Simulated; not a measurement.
A relaxation computed with an electronic-structure code, from input to last step.

```yaml
crystal:
  lattice:
    - [0.0, -6.362896358, 6.362896358]
    - [-6.362896358, 6.362896358, 0.0]
    - [-6.362896358, -6.362896358, -6.362896358]
  atoms:
    - { symbol: Na, position: [0.6666666667, 0.3333333333, 0.1666666667] }
    - { symbol: Na, position: [0.3333333333, 0.6666666667, 0.8333333333] }
    - { symbol: Cs, position: [0.0, 0.0, 0.5] }
    - { symbol: Pb, position: [0.3333333333, 0.6666666667, 0.3333333333] }
    - { symbol: Pb, position: [0.0, 0.0, 0.0] }
    - { symbol: Pb, position: [0.6666666667, 0.3333333333, 0.6666666667] }
    - { symbol: I, position: [0.6666666667, 0.8333333333, 0.1666666667] }
    - { symbol: I, position: [0.3333333333, 0.1666666667, 0.8333333333] }
    - { symbol: I, position: [1.0, 0.5, 0.5] }
    - { symbol: I, position: [0.5, 0.5, 0.5] }
    - { symbol: I, position: [0.1666666667, 0.8333333333, 0.1666666667] }
    - { symbol: I, position: [0.8333333333, 0.1666666667, 0.8333333333] }
    - { symbol: I, position: [0.5, 1.0, 0.5] }
    - { symbol: I, position: [0.1666666667, 0.3333333333, 0.1666666667] }
    - { symbol: I, position: [0.8333333333, 0.6666666667, 0.8333333333] }
basis:
  ecutwfc: 420
kpoints:
  mp_grid: { grid: [6, 6, 4] }
hamiltonian:
  xc: pbe
scf:
  occupations: { method: gaussian, width: 0.02 }
output:
  forces: true
  stress: true
  eigenvalues: true
relax:
  adjacent_minimum: "off"
  f_tol: 0.015
  max_steps: 60
  cell: { stress_tol: 0.15 }
```

```bash
dft run input.yaml --threads 2 --pin off --max-ram 5120MiB --backend cpu --events-out ev --progress --plain --runs-dir out
```

The calculation used an electronic-structure code, DFT PBE, scalar-relativistic, plane waves, PAW.

Of 17 frames 10 are shown, positions in Å and forces in eV/Å; the SCF threshold varies from step to step. Steps run on the plane waves of an earlier cell, with a Pulay correction in the pressure. The basis is chosen afresh for the last frame, the zero of the energies, and at times for earlier ones too; energy and pressure step there, also at an unchanged geometry.

```xyz
15
Lattice="0.0000 -6.3629 6.3629 -6.3629 6.3629 0.0000 -6.3629 -6.3629 -6.3629" Properties=species:S:1:pos:R:3:forces:R:3 pbc="T T T" step=1 free_energy_over_end_meV_per_atom=57.95 pressure_GPa=-0.02
Na   -3.1814   -3.1814    3.1814    0.0024    0.0024    0.0024
Na   -9.5443   -3.1814   -3.1814   -0.0024   -0.0024   -0.0024
Cs   -3.1814   -3.1814   -3.1814    0.0000    0.0000    0.0000
Pb   -6.3629    0.0000    0.0000    0.0019    0.0019    0.0019
Pb    0.0000    0.0000    0.0000    0.0000    0.0000    0.0000
Pb   -6.3629   -6.3629    0.0000   -0.0019   -0.0019   -0.0019
I    -6.3629    0.0000    3.1814    0.0223    0.0223   -0.0001
I    -6.3629   -6.3629   -3.1814   -0.0223   -0.0223    0.0001
I    -6.3629   -6.3629    3.1814    0.0000    0.0000    0.0000
I    -6.3629   -3.1814    0.0000    0.0000    0.0000    0.0000
I    -6.3629    3.1814    0.0000    0.0223   -0.0001    0.0223
I    -6.3629   -9.5443    0.0000   -0.0223    0.0001   -0.0223
I    -9.5443    0.0000    0.0000    0.0000    0.0000    0.0000
I    -3.1814    0.0000    0.0000   -0.0001    0.0223    0.0223
I    -9.5443   -6.3629    0.0000    0.0001   -0.0223   -0.0223
15
Lattice="0.0000 -6.3600 6.3600 -6.3600 6.3600 0.0000 -6.3546 -6.3546 -6.3546" Properties=species:S:1:pos:R:3:forces:R:3 pbc="T T T" step=3 free_energy_over_end_meV_per_atom=57.54 pressure_GPa=0.00
Na   -3.1753   -3.1753    3.1847    0.0189    0.0189    0.0189
Na   -9.5393   -3.1792   -3.1792   -0.0189   -0.0189   -0.0189
Cs   -3.1773   -3.1773   -3.1773    0.0000    0.0000    0.0000
Pb   -6.3542    0.0058    0.0058   -0.0043   -0.0043   -0.0043
Pb    0.0000    0.0000    0.0000    0.0000    0.0000    0.0000
Pb   -6.3604   -6.3604   -0.0004    0.0043    0.0043    0.0043
I    -6.3203    0.0398    3.1819    0.0023    0.0023    0.0034
I    -6.3943   -6.3943   -3.1764   -0.0023   -0.0023   -0.0034
I    -6.3573   -6.3573    3.1827    0.0000    0.0000    0.0000
I    -6.3573   -3.1773    0.0027    0.0000    0.0000    0.0000
I    -6.3203    3.1819    0.0398    0.0023    0.0034    0.0023
I    -6.3943   -9.5364   -0.0343   -0.0023   -0.0034   -0.0023
I    -9.5373    0.0027    0.0027    0.0000    0.0000    0.0000
I    -3.1782    0.0398    0.0398    0.0034    0.0023    0.0023
I    -9.5364   -6.3943   -0.0343   -0.0034   -0.0023   -0.0023
15
Lattice="0.0000 -6.3631 6.3631 -6.3631 6.3631 0.0000 -6.3378 -6.3378 -6.3378" Properties=species:S:1:pos:R:3:forces:R:3 pbc="T T T" step=5 free_energy_over_end_meV_per_atom=56.25 pressure_GPa=0.02
Na   -3.0951   -3.0951    3.2680    0.0669    0.0669    0.0669
Na   -9.6058   -3.2427   -3.2427   -0.0669   -0.0669   -0.0669
Cs   -3.1689   -3.1689   -3.1689    0.0000    0.0000    0.0000
Pb   -6.3506    0.0125    0.0125   -0.0247   -0.0247   -0.0247
Pb    0.0000    0.0000    0.0000    0.0000    0.0000    0.0000
Pb   -6.3502   -6.3502    0.0128    0.0247    0.0247    0.0247
I    -6.2719    0.0912    3.1876   -0.0060   -0.0060    0.0103
I    -6.4289   -6.4289   -3.1623    0.0060    0.0060   -0.0103
I    -6.3504   -6.3504    3.1942    0.0000    0.0000    0.0000
I    -6.3504   -3.1689    0.0126    0.0000    0.0000    0.0000
I    -6.2719    3.1876    0.0912   -0.0060    0.0103   -0.0060
I    -6.4289   -9.5253   -0.0659    0.0060   -0.0103    0.0060
I    -9.5319    0.0126    0.0126    0.0000    0.0000    0.0000
I    -3.1755    0.0912    0.0912    0.0103   -0.0060   -0.0060
I    -9.5253   -6.4289   -0.0659   -0.0103    0.0060    0.0060
15
Lattice="0.0000 -6.3683 6.3683 -6.3683 6.3683 0.0000 -6.3299 -6.3299 -6.3299" Properties=species:S:1:pos:R:3:forces:R:3 pbc="T T T" step=6 free_energy_over_end_meV_per_atom=52.09 pressure_GPa=0.02
Na   -2.9850   -2.9850    3.3832    0.1156    0.1156    0.1156
Na   -9.7132   -3.3449   -3.3449   -0.1156   -0.1156   -0.1156
Cs   -3.1650   -3.1650   -3.1650    0.0000    0.0000    0.0000
Pb   -6.3593    0.0090    0.0090   -0.0335   -0.0335   -0.0335
Pb    0.0000    0.0000    0.0000    0.0000    0.0000    0.0000
Pb   -6.3389   -6.3389    0.0293    0.0335    0.0335    0.0335
I    -6.2578    0.1105    3.1917    0.0087    0.0087    0.0123
I    -6.4404   -6.4404   -3.1533   -0.0087   -0.0087   -0.0123
I    -6.3491   -6.3491    3.2033    0.0000    0.0000    0.0000
I    -6.3491   -3.1650    0.0192    0.0000    0.0000    0.0000
I    -6.2578    3.1917    0.1105    0.0087    0.0123    0.0087
I    -6.4404   -9.5216   -0.0721   -0.0087   -0.0123   -0.0087
I    -9.5332    0.0192    0.0192    0.0000    0.0000    0.0000
I    -3.1766    0.1105    0.1105    0.0123    0.0087    0.0087
I    -9.5216   -6.4404   -0.0721   -0.0123   -0.0087   -0.0087
15
Lattice="0.0000 -6.3810 6.3810 -6.3810 6.3810 0.0000 -6.3228 -6.3228 -6.3228" Properties=species:S:1:pos:R:3:forces:R:3 pbc="T T T" step=8 free_energy_over_end_meV_per_atom=37.32 pressure_GPa=0.03
Na   -2.7646   -2.7646    3.6164    0.1925    0.1925    0.1925
Na   -9.9392   -3.5582   -3.5582   -0.1925   -0.1925   -0.1925
Cs   -3.1614   -3.1614   -3.1614    0.0000    0.0000    0.0000
Pb   -6.3887   -0.0077   -0.0077   -0.0016   -0.0016   -0.0016
Pb    0.0000    0.0000    0.0000    0.0000    0.0000    0.0000
Pb   -6.3151   -6.3151    0.0659    0.0016    0.0016    0.0016
I    -6.2418    0.1392    3.2005    0.0328    0.0328   -0.0125
I    -6.4620   -6.4620   -3.1423   -0.0328   -0.0328    0.0125
I    -6.3519   -6.3519    3.2196    0.0000    0.0000    0.0000
I    -6.3519   -3.1614    0.0291    0.0000    0.0000    0.0000
I    -6.2418    3.2005    0.1392    0.0328   -0.0125    0.0328
I    -6.4620   -9.5233   -0.0810   -0.0328    0.0125   -0.0328
I    -9.5424    0.0291    0.0291    0.0000    0.0000    0.0000
I    -3.1805    0.1392    0.1392   -0.0125    0.0328    0.0328
I    -9.5233   -6.4620   -0.0810    0.0125   -0.0328   -0.0328
15
Lattice="0.0000 -6.3828 6.3828 -6.3828 6.3828 0.0000 -6.3388 -6.3388 -6.3388" Properties=species:S:1:pos:R:3:forces:R:3 pbc="T T T" step=10 free_energy_over_end_meV_per_atom=18.63 pressure_GPa=0.15
Na   -2.5396   -2.5396    3.8432    0.1715    0.1715    0.1715
Na  -10.1820   -3.7992   -3.7992   -0.1715   -0.1715   -0.1715
Cs   -3.1694   -3.1694   -3.1694    0.0000    0.0000    0.0000
Pb   -6.4024   -0.0196   -0.0196   -0.0252   -0.0252   -0.0252
Pb    0.0000    0.0000    0.0000    0.0000    0.0000    0.0000
Pb   -6.3192   -6.3192    0.0636    0.0252    0.0252    0.0252
I    -6.1857    0.1971    3.1933   -0.0175   -0.0175    0.0246
I    -6.5359   -6.5359   -3.1493    0.0175    0.0175   -0.0246
I    -6.3608   -6.3608    3.2134    0.0000    0.0000    0.0000
I    -6.3608   -3.1694    0.0220    0.0000    0.0000    0.0000
I    -6.1857    3.1933    0.1971   -0.0175    0.0246   -0.0175
I    -6.5359   -9.5321   -0.1531    0.0175   -0.0246    0.0175
I    -9.5522    0.0220    0.0220    0.0000    0.0000    0.0000
I    -3.1895    0.1971    0.1971    0.0246   -0.0175   -0.0175
I    -9.5321   -6.5359   -0.1531   -0.0246    0.0175    0.0175
15
Lattice="0.0000 -6.3929 6.3929 -6.3929 6.3929 0.0000 -6.4495 -6.4495 -6.4495" Properties=species:S:1:pos:R:3:forces:R:3 pbc="T T T" step=12 free_energy_over_end_meV_per_atom=5.25 pressure_GPa=0.04
Na   -2.3221   -2.3221    4.0708    0.0692    0.0692    0.0692
Na  -10.5204   -4.1275   -4.1275   -0.0692   -0.0692   -0.0692
Cs   -3.2248   -3.2248   -3.2248    0.0000    0.0000    0.0000
Pb   -6.4636   -0.0707   -0.0707   -0.0334   -0.0334   -0.0334
Pb    0.0000    0.0000    0.0000    0.0000    0.0000    0.0000
Pb   -6.3788   -6.3788    0.0141    0.0334    0.0334    0.0334
I    -6.2521    0.1408    3.1824   -0.0334   -0.0334    0.0190
I    -6.5904   -6.5904   -3.2390    0.0334    0.0334   -0.0190
I    -6.4212   -6.4212    3.1681    0.0000    0.0000    0.0000
I    -6.4212   -3.2248   -0.0283    0.0000    0.0000    0.0000
I    -6.2521    3.1824    0.1408   -0.0334    0.0190   -0.0334
I    -6.5904   -9.6319   -0.1975    0.0334   -0.0190    0.0334
I    -9.6177   -0.0283   -0.0283    0.0000    0.0000    0.0000
I    -3.2105    0.1408    0.1408    0.0190   -0.0334   -0.0334
I    -9.6319   -6.5904   -0.1975   -0.0190    0.0334    0.0334
15
Lattice="0.0000 -6.3533 6.3533 -6.3533 6.3533 0.0000 -6.5700 -6.5700 -6.5700" Properties=species:S:1:pos:R:3:forces:R:3 pbc="T T T" step=13 free_energy_over_end_meV_per_atom=0.99 pressure_GPa=0.02
Na   -2.1932   -2.1932    4.1601    0.0374    0.0374    0.0374
Na  -10.7301   -4.3768   -4.3768   -0.0374   -0.0374   -0.0374
Cs   -3.2850   -3.2850   -3.2850    0.0000    0.0000    0.0000
Pb   -6.4907   -0.1374   -0.1374   -0.0236   -0.0236   -0.0236
Pb    0.0000    0.0000    0.0000    0.0000    0.0000    0.0000
Pb   -6.4326   -6.4326   -0.0793    0.0236    0.0236    0.0236
I    -6.2987    0.0546    3.1375   -0.0037   -0.0037    0.0056
I    -6.6246   -6.6246   -3.3542    0.0037    0.0037   -0.0056
I    -6.4617   -6.4617    3.0683    0.0000    0.0000    0.0000
I    -6.4617   -3.2850   -0.1083    0.0000    0.0000    0.0000
I    -6.2987    3.1375    0.0546   -0.0037    0.0056   -0.0037
I    -6.6246   -9.7075   -0.2713    0.0037   -0.0056    0.0037
I    -9.6383   -0.1083   -0.1083    0.0000    0.0000    0.0000
I    -3.2158    0.0546    0.0546    0.0056   -0.0037   -0.0037
I    -9.7075   -6.6246   -0.2713   -0.0056    0.0037    0.0037
15
Lattice="0.0000 -6.3380 6.3380 -6.3380 6.3380 0.0000 -6.6536 -6.6536 -6.6536" Properties=species:S:1:pos:R:3:forces:R:3 pbc="T T T" step=15 free_energy_over_end_meV_per_atom=0.17 pressure_GPa=-0.01
Na   -2.0898   -2.0898    4.2481   -0.0055   -0.0055   -0.0055
Na  -10.9017   -4.5638   -4.5638    0.0055    0.0055    0.0055
Cs   -3.3268   -3.3268   -3.3268    0.0000    0.0000    0.0000
Pb   -6.5192   -0.1812   -0.1812   -0.0078   -0.0078   -0.0078
Pb    0.0000    0.0000    0.0000    0.0000    0.0000    0.0000
Pb   -6.4724   -6.4724   -0.1344    0.0078    0.0078    0.0078
I    -6.3358    0.0022    3.1207   -0.0006   -0.0006   -0.0317
I    -6.6557   -6.6557   -3.4364    0.0006    0.0006    0.0317
I    -6.4958   -6.4958    3.0112    0.0000    0.0000    0.0000
I    -6.4958   -3.3268   -0.1578    0.0000    0.0000    0.0000
I    -6.3358    3.1207    0.0022   -0.0006   -0.0317   -0.0006
I    -6.6557   -9.7743   -0.3178    0.0006    0.0317    0.0006
I    -9.6648   -0.1578   -0.1578    0.0000    0.0000    0.0000
I    -3.2172    0.0022    0.0022   -0.0317   -0.0006   -0.0006
I    -9.7743   -6.6557   -0.3178    0.0317    0.0006    0.0006
15
Lattice="0.0000 -6.3385 6.3385 -6.3385 6.3385 0.0000 -6.6444 -6.6444 -6.6444" Properties=species:S:1:pos:R:3:forces:R:3 pbc="T T T" step=17 free_energy_over_end_meV_per_atom=0.00 pressure_GPa=0.00
Na   -2.0979   -2.0979    4.2406    0.0005    0.0005    0.0005
Na  -10.8851   -4.5465   -4.5465   -0.0005   -0.0005   -0.0005
Cs   -3.3222   -3.3222   -3.3222    0.0000    0.0000    0.0000
Pb   -6.5198   -0.1812   -0.1812   -0.0011   -0.0011   -0.0011
Pb    0.0000    0.0000    0.0000    0.0000    0.0000    0.0000
Pb   -6.4632   -6.4632   -0.1247    0.0011    0.0011    0.0011
I    -6.3350    0.0036    3.1144    0.0011    0.0011    0.0038
I    -6.6480   -6.6480   -3.4203   -0.0011   -0.0011   -0.0038
I    -6.4915   -6.4915    3.0163    0.0000    0.0000    0.0000
I    -6.4915   -3.3222   -0.1530    0.0000    0.0000    0.0000
I    -6.3350    3.1144    0.0036    0.0011    0.0038    0.0011
I    -6.6480   -9.7588   -0.3095   -0.0011   -0.0038   -0.0011
I    -9.6608   -0.1530   -0.1530    0.0000    0.0000    0.0000
I    -3.2242    0.0036    0.0036    0.0038    0.0011    0.0011
I    -9.7588   -6.6480   -0.3095   -0.0038   -0.0011   -0.0011
```

The run took 31 min on 2 threads of Arm Neoverse V1, on a shared host, peak memory 2.5 GiB.

Spin–orbit coupling is left out, which can shift energies with elements as heavy as these.